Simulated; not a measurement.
The relaxed structure here is a generated cell of Ge2Mo: the first start was made by placing the elements on the sites of a structure type, and the end was not matched to a known phase here, so it may be hypothetical.

One stationary structure of Ge$_{2}$Mo. Computed with r2SCAN (plane waves to 500 eV, PAW, scalar-relativistic).

```xyz
6
Lattice="4.7494 0.0000 0.0000 -2.3747 4.1131 0.0000 0.0000 0.0000 5.2152" Properties=species:S:1:pos:R:3 pbc="T T T"
Ge     0.0000     2.7420     1.2775
Ge     2.3747     1.3710     1.2775
Ge     2.3747     1.3710     3.9377
Ge     0.0000     2.7420     3.9377
Mo     0.0000     0.0000     1.4788
Mo     0.0000     0.0000     3.7365
```

### Question
Find the space group and the Wyckoff positions (tolerance 0.01 Å).

### Answer
Space group P6/mmm (No. 191); a = b = 4.749 Å, c = 5.215 Å, α = β = 90.00°, γ = 120.00°

```tsv
atom	site	symmetry	x	y	z
Ge	4h	3m.	0.3333	0.6667	0.2450
Mo	2e	6mm	0.0000	0.0000	0.2835
```

### Question
Give the shortest distances between elements (the closest pairs, up to four, under 3.6 Å).

### Answer
Mo–Mo 2.26 Å; Ge–Ge 2.55 Å; Ge–Mo 2.75 Å.

```json
{
  "volume_per_atom": "16.98 Å³",
  "density": "7.86 g/cm³",
  "band_gap": "no gap (metallic)",
  "Density of states at the Fermi level": "about 0.56 states/eV/atom (0.05 eV Fermi–Dirac broadening, 11×11×9 k-mesh)"
}
```

No spin polarisation in the result.

The run could not lose the symmetry of its start: the end is stationary, and may be a saddle point rather than a minimum.
